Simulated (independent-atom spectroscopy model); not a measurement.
Simulated ion backscattering from a thin film (Rutherford cross sections with L'Ecuyer screening, mean atomic weights, no energy loss or resonances); ideal resolution, and atoms about as light as the ion give no peak. Conditions: 1.5 MeV ⁴He ions, scattering angle 170°.

Problem. Which composition gives this spectrum?

```csv
energy (keV),relative intensity
1144,8.5
1205,66.9
1364,100.0
```

In this model the signal per atom, relative to the largest, is 0.170 for the peak at 1144, 0.223 for the peak at 1205, 1.00 for the peak at 1364.

A. Er₂NiGe₆
B. ErNiGe₃
C. Er₃NiGe₂
D. ErNiGe₂

Solution. A. Assignments: 1144 Ni, 1205 Ge, 1364 Er. Intensity over signal per atom gives Ni 8.5/0.170 ≈ 50, Ge 66.9/0.223 ≈ 300, Er 100.0/1.00 ≈ 100, in the ratio 1 : 6 : 2.
